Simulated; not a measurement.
Input file for the program:

Input:
```yaml
crystal:
  lattice:
    - [2.2482846761, 1.298047763, 12.0708800228]
    - [-2.2482846761, 1.298047763, 12.0708800228]
    - [0.0, -2.5960955259, 12.0708800228]
  atoms:
    - { symbol: Cd, position: [0.0893580923, 0.0893580923, 0.0893580923] }
    - { symbol: Cd, position: [0.9106419077, 0.9106419077, 0.9106419077] }
    - { symbol: Cd, position: [0.3015041603, 0.3015041603, 0.3015041603] }
    - { symbol: Cd, position: [0.6984958397, 0.6984958397, 0.6984958397] }
    - { symbol: As, position: [0.2280513209, 0.2280513209, 0.2280513209] }
    - { symbol: As, position: [0.7719486791, 0.7719486791, 0.7719486791] }
    - { symbol: As, position: [0.0, 0.0, 0.0] }
    - { symbol: K, position: [0.5, 0.5, 0.5] }
kpoints:
  mp_grid: { grid: [11, 11, 11] }
  band_path:
    path:
      - [[0.0, 0.0, 0.0], [0.5, 0.5, 0.5], [0.8256240817, 0.1743759183, 0.5]]  # Γ-T-H_2
      - [[0.5, -0.1743759183, 0.1743759183], [0.5, 0.0, 0.0], [0.0, 0.0, 0.0], [0.3371879591, -0.3371879591, 0.0]]  # H_0-L-Γ-S_0
      - [[0.6628120409, 0.0, 0.3371879591], [0.5, 0.0, 0.5], [0.0, 0.0, 0.0]]  # S_2-F-Γ
    npoints: 16
hamiltonian:
  xc: r2scan
  pseudopotentials: { kind: paw }
scf:
  n_extra_bands: 16
  convergence: { dr2_threshold: 0.0000000001 }
  occupations: { method: gaussian, width: 0.05 }
checkpoint: { write: metal.run }
output:
  forces: true
  stress: true
  eigenvalues: true
  cutoff_correction: 700 eV
  dos:
    e_range: [-15.0, 12.0]
    de: 0.05
    nscf_kmesh: { grid: [16, 16, 16] }
    projected: { site_lists: { cell: [As, Cd, K] } }
```

Output (shortened):

```
basis.fft_grid_basis auto: the FFT boxes are laid along the combinations [[1, 0, -1], [0, 1, -1], [0, 0, 1]] of the cell's own vectors, 4.497, 4.497 and 12.347 …
Pseudopotential: Cd, paw, valence charge 20
Pseudopotential: As, paw, valence charge 15
Pseudopotential: K, paw, valence charge 9
Functional definition: r2SCAN
Crystal: 8 atoms, lattice volume = 211.365 Å³
Basis set: ecut = 500 eV, 5379 PW (Γ), FFT grids on a1−a3, a2−a3, a3, exchange–correlation on 144×144×384 points (64 copies of the dense FFT grid, shifted against one another)
Bands: 83, of which v1, the nominal top of the filled ones, is band 67 counted from 1 (66 counted from 0)
Symmetry: 12 space group operations
Space group: R-3m (ITA 166), of the structure as read, at distance tolerance 6.0e-5 Å
k-points: 146 of 1331
SCF iter   1: F=—  HF=-49211.776422 eV  |F-HF|=—  |Δ(HF+E_count)|=         —  Δρ=5.71e-3  dr2=1.52e-1  dr2_τ=4.44e-2  ethr=1.77e-3  ⟨swp⟩=6.0  Hψ=43079  notcnv=0  defer=319
preconditioner: auto → Resta (q_TF=auto, 2.529 Å⁻¹)
SCF iter   2: F=—  HF=-49211.782109 eV  |F-HF|=—  |Δ(HF+E_count)|=   5.69e-3  Δρ=2.98e-3  dr2=1.76e-2  dr2_τ=1.90e-3  ethr=1.13e-4  ⟨swp⟩=2.1  Hψ=19437  notcnv=0  defer=1462
SCF iter   3: F=—  HF=-49211.783183 eV  |F-HF|=—  |Δ(HF+E_count)|=   1.07e-3  Δρ=1.40e-3  dr2=4.92e-3  dr2_τ=2.36e-4  ethr=1.31e-5  ⟨swp⟩=2.0  Hψ=15320  notcnv=0  defer=1462
SCF iter   4: F=—  HF=-49211.783497 eV  |F-HF|=—  |Δ(HF+E_count)|=   3.14e-4  Δρ=2.87e-4  dr2=3.06e-4  dr2_τ=1.05e-5  ethr=3.67e-6  ⟨swp⟩=2.0  Hψ=15756  notcnv=0  defer=1462
SCF iter   5: F=—  HF=-49211.783526 eV  |F-HF|=—  |Δ(HF+E_count)|=   2.97e-5  Δρ=1.24e-4  dr2=5.06e-5  dr2_τ=1.32e-6  ethr=2.28e-7  ⟨swp⟩=2.1  Hψ=18028  notcnv=0  defer=1462
SCF iter   6: F=—  HF=-49211.783538 eV  |F-HF|=—  |Δ(HF+E_count)|=   1.17e-5  Δρ=3.67e-5  dr2=5.61e-6  dr2_τ=1.47e-7  ethr=3.77e-8  ⟨swp⟩=2.0  Hψ=18105  notcnv=0  defer=1462
SCF iter   7: F=—  HF=-49211.783498 eV  |F-HF|=—  |Δ(HF+E_count)|=   4.01e-5  Δρ=1.74e-5  dr2=8.33e-7  dr2_τ=2.87e-8  ethr=4.19e-9  ⟨swp⟩=2.0  Hψ=18144  notcnv=0  defer=1462
SCF iter   8: F=—  HF=-49211.783498 eV  |F-HF|=—  |Δ(HF+E_count)|=   2.28e-7  Δρ=6.46e-6  dr2=1.09e-7  dr2_τ=3.86e-9  ethr=6.21e-10  ⟨swp⟩=2.0  Hψ=18118  notcnv=0  defer=1462
SCF iter  12: F=-49211.783498 eV  HF=-49211.783498 eV  |F-HF|=7.28e-12  |Δ(HF+E_count)|=  1.24e-10  Δρ=5.92e-8  dr2=7.95e-12  dr2_τ=4.09e-13  ethr=1.00e-12  ⟨swp⟩=10.2  Hψ=55100  notcnv=0
SCF 1 converged in 12 iterations: F = -49211.783498 eV  dr2 = 7.95e-12
NSCF: frozen V_eff on 115 k-points
NSCF: frozen V_eff on 417 k-points
SCF converged after 12 iterations
Free energy (F): -49211.783498 eV
Harris-Foulkes:  -49211.783498 eV  (|F-HF|=7.28e-12)
Internal energy: -49211.783239 eV  (E = F + TS)
E sigma→0 (E₀):  -49211.783368 eV
Entropy (-TS):   -0.000259 eV (-0.032 meV/atom)
Estimated correction to a cutoff of 700 eV: -0.013384 eV
Fermi energy:    9.078846 eV
--- Per-component energies (eV) ---
  E_band       = -2896.826331
  E_kinetic    = 2585.190789
  E_local      = -23589.521830  (includes V_loc(G=0)·N_el)
  E_nonlocal   = -1861.701520
  E_hartree    = 11453.493202
  E_xc         = -1030.788363
  E_vxc        = -1424.559451  (∫ρ·V_xc dr)
  E_paw        = -22753.603663  (= ΣΔE_a)
  E_vpaw       = -1607.223922  (= ΣTr[D̂ρ^β])
  E_aug_tail   = 0.000004  (compensation charges beyond the density's cutoff)
  E_vtau       = 94.003203  (kinetic-family band-sum trace: ∫τ·v_τ [+ j·A + Jᵃ·Aᵃ] dr)
  E_ewald      = -14008.024365
  E_core_change = -6.827491  (= ΣΔE_core)
  E_smearing   = -0.000259  (= −TS)
  E_closure    = 0.000000  (closes the sum)
  Σ components = -49211.783498   (vs F -49211.783498, Δ=0.00e0)
  [band-id]    e_kinetic+e_local+e_nonlocal+2·e_hartree+e_vxc+e_vpaw+e_augmentation_tail+e_vtau = -2896.826325   (vs E_band -2896.826331, Δ=5.30e-6)
--- Forces (eV/Å), atoms counted from 1 ---
  atom   1  Cd     0.00000000     0.00000000     0.00117503
  atom   2  Cd     0.00000000     0.00000000    -0.00117503
  atom   3  Cd     0.00000000     0.00000000    -0.00061211
  atom   4  Cd     0.00000000     0.00000000     0.00061211
  atom   5  As     0.00000000     0.00000000     0.00209583
  atom   6  As     0.00000000     0.00000000    -0.00209583
  atom   7  As     0.00000000     0.00000000     0.00000000
  atom   8  K      0.00000000     0.00000000     0.00000000
  max |Σ_I F_I| component: 1.79e-17 eV/Å
--- Stress (GPa, compression-positive) ---
        0.001443       0.000000       0.000000
        0.000000       0.001443       0.000000
        0.000000       0.000000       0.003616
  P = ⅓ Tr σ = 0.0022 GPa (0.022 kbar)
--- Band table (eV; the first three rows and the last of 146) ---
  k-point 0: bands = ["-96.6529", "-96.6526", "-96.3223", "-96.3223", "-56.8123", "-56.8123", "-56.8108", "-56.8108", "-56.7912", "-56.7885", "-56.5160", "-56.5160", "-56.4466", "-56.4466", "-56.4466", "-56.4466", "-26.8492", "-26.8492", "-26.8169", …
  k-point 1: bands = ["-96.6529", "-96.6526", "-96.3223", "-96.3223", "-56.8124", "-56.8123", "-56.8109", "-56.8108", "-56.7911", "-56.7885", "-56.5160", "-56.5160", "-56.4466", "-56.4466", "-56.4466", "-56.4466", "-26.8492", "-26.8492", "-26.8169", …
  k-point 2: bands = ["-96.6529", "-96.6526", "-96.3223", "-96.3223", "-56.8124", "-56.8123", "-56.8110", "-56.8108", "-56.7910", "-56.7886", "-56.5160", "-56.5160", "-56.4466", "-56.4466", "-56.4466", "-56.4466", "-26.8492", "-26.8491", "-26.8169", …
  k-point 145: bands = ["-96.6529", "-96.6526", "-96.3223", "-96.3223", "-56.8124", "-56.8123", "-56.8109", "-56.8108", "-56.7911", "-56.7885", "-56.5160", "-56.5160", "-56.4466", "-56.4466", "-56.4466", "-56.4466", "-26.8492", "-26.8492", "-26.8169", …
```

Cost: about 15 core-minutes (a rough figure) on shared cores.

The workflow started from an entry of the Crystallography Open Database (COD, 200 K). Its standing as an ambient phase is unchecked. The r²SCAN relaxation kept the symmetry of its start; whether a distortion lowers the energy is not shown. Spin–orbit coupling is left out wherever it is not named.

Potentials: the later of the program's two PAW sets.

The program is a plane-wave DFT code.
